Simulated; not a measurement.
With DFT-PBE with PAW potentials, Li in the dhcp (α-La type) structure (P6_3/mmc) relaxes to a = 3.053 Å, c = 10.015 Å. Li on 2a has 12 nearest neighbours from 3.05 Å (cuboctahedral); Li on 2c has 12 nearest neighbours from 3.05 Å (anticuboctahedral).

Electronic character: metallic (no gap).

The first step of the workflow began from a Materials Project structure, measured or hypothetical; the Crystallography Open Database files this formula in space group No. 194, but the cells were not matched. It is not the phase usual at ambient conditions (space group No. 229). The PBE relaxation kept the symmetry of its start; its stability against distortions is not shown here. Axis ratios of metals converge slowly with the k-mesh, so a and c are less sure than the volume.

Potentials: the later of the program's two PAW sets.
